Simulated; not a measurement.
## Data sheet: KCr3O8 (DFT)

KCr₃O₈:
```
CELL_PARAMETERS angstrom
      4.30766     2.70676     0.00000
     -4.30766     2.70676     0.00000
     -0.55190     0.00000     7.60608
ATOMIC_POSITIONS crystal
  K  0.00000 0.00000 0.00000
  Cr 0.00000 0.00000 0.50000
  Cr 0.36802 0.63198 0.70459
  Cr 0.63198 0.36802 0.29541
  O  0.21680 0.78320 0.55989
  O  0.78320 0.21680 0.44011
  O  0.68487 0.31513 0.09859
  O  0.31513 0.68487 0.90141
  O  0.77912 0.72916 0.32266
  O  0.22088 0.27084 0.67734
  O  0.72916 0.77912 0.67734
  O  0.27084 0.22088 0.32266
```
The run is spin-polarised; directions of the spins, atom by atom: 0 ↓ 0 0 0 0 0 0 0 0 0 0.

Space group C2/m (No. 12); conventional cell a = 8.6153 Å, b = 5.4135 Å, c = 7.6261 Å, α = 90.00°, β = 94.15°, γ = 90.00°.

Method: PBEsol (plane waves, PAW). The cell and atoms are relaxed at this level. Other levels are named where they apply.

**Cell and energy**

```json
{
 "volume_per_atom": "14.78 Å³",
 "density": "3.02 g/cm³",
 "Formation energy from the elements (no fitted shifts)": "-1.90 eV/atom"
}
```

**Electronic structure**

```json
{
  "band_gap": "0.29 eV (indirect)",
  "valence_band_maximum": "at L2 (k = 0.000, 0.500, 0.500 in fractions of the reciprocal vectors)",
  "conduction_band_minimum": "at Γ",
  "smallest_direct_gap_on_the_standard_path": "0.53 eV",
  "electron_effective_mass": "0.61, 0.99, 4.4 mₑ (principal values)"
}
```

**Magnetism**

```json
{
 "magnetic_order": "ferromagnetic",
 "net_moment": "0.25 μB per atom"
}
```

**Mechanics**

```json
{
  "Bulk modulus (Birch–Murnaghan fit)": "25.1 GPa",
  "Pressure derivative B′": "4.8",
  "mechanical_stability": "stable (all eigenvalues of C positive)",
  "hill_bulk_and_shear_moduli": "32.4 and 20.1 GPa",
  "Young's modulus": "50.0 GPa",
  "Poisson's ratio": "0.24",
  "debye_temperature_from_the_elastic_constants": "347 K"
}
```

**Dielectric response**

```json
{
 "Electronic dielectric constant ε∞ (DFPT)": "8.10 (xx), 6.91 (yy), 3.81 (zz)",
 "Static dielectric constant ε0 (ions relaxed, cell fixed)": "12.3 (xx), 13.2 (yy), 6.13 (zz)",
 "Born charges (a third of the trace)": "K +1.38, Cr +3.09 to +3.88, O -1.95 to -1.02 e"
}
```

**Phonons**

```json
{
  "Highest zone-centre frequency (without LO–TO term)": "30.24 THz",
  "zone_centre_stability": "no imaginary mode at Γ"
}
```

The first step of the workflow began from a Materials Project structure, measured or hypothetical; the Crystallography Open Database files this formula in space group No. 12, but the cells were not matched. Whether it is the stable phase at ambient conditions was not checked. Symmetry was held in the PBEsol relaxation. Magnetic state: ferromagnetic, the only order tried (the 2 collinear starts gave the same state with all spins reversed). The cell holds one strongly magnetic Cr, so antiferromagnetic order between such ions would need a larger cell and was not tested; this is not a proven ground state. No Hubbard U is applied. The references are the lowest solids computed at this level, not always the standard phases (solids in place of the gases).

Potentials: the earlier of the program's two PAW sets. The files were generated under PBE; for other functionals the program regenerates the frozen cores, and for LDA and PBEsol the local potential too.
